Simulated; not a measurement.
Consider the following.

CoPtO2 (delafossite type, space group R-3m)

```
CoPtO2
1.0
    1.42684     0.82379     5.96805
   -1.42684     0.82379     5.96805
    0.00000    -1.64757     5.96805
Pt Co O
1 1 2
Direct
  0.00000   0.00000   0.00000
  0.50000   0.50000   0.50000
  0.11235   0.11235   0.11235
  0.88765   0.88765   0.88765
```

In this cell atom 3 (O, nearest neighbour Co at 1.913 Å; its periodic images, 2.9 Å or more away, move with it) is moved by s along Cartesian [110], unit vector (0.707, 0.707, 0.000); all other atoms and the cell stay fixed.

Computed with PBE (plane waves to 420 eV, PAW, scalar-relativistic). k mesh 13×13×13 (Γ-centred), Fermi-Dirac smearing 0.05 eV. The energy includes the smearing's −TS. With partly filled bands, energies and forces of such displacements shift with the k mesh and the smearing. On this mesh the relaxed cell isn't quite at rest: it carries a pressure of -0.2 GPa (compression positive) at the zero of the scan. CoPtO2 is run without spin polarisation and with no Hubbard U. CoPtO2 was placed on the delafossite prototype; in this space group it isn't among the measured cells at hand, so whether it has been observed is unchecked. CoPtO2 was relaxed with its symmetry unable to fall. Spin-orbit coupling is left out, though Pt is heavy. ΔE is measured from the undisplaced structure.

The scan covers s from -0.570 to 0.570 Å in 11 points.

Problem. Is this a single well or a double well?

Solution. A single well with its minimum at or next to zero displacement.

Problem. Is the energy the same for displacements of ±0.570 Å, and if not, which side lies higher?

Solution. Not even: the negative side lies higher at ±0.570 Å. With its periodic images moving along, the atom's site symmetry in this cell is 3m.

Problem. What is the energy change at s = 0.570 Å?

Solution. 1701 meV/cell.

Problem. What force acts on the atom along the line at s = -0.570 Å?

Solution. 11.9 eV/Å.

Problem. What is the force constant k = d²E/ds² of this move at s = 0?

Solution. 15.9 eV/Å².

(For displaced atoms, the force is minus the slope of the energy, and its curvature is a force constant, which sets phonon frequencies.)
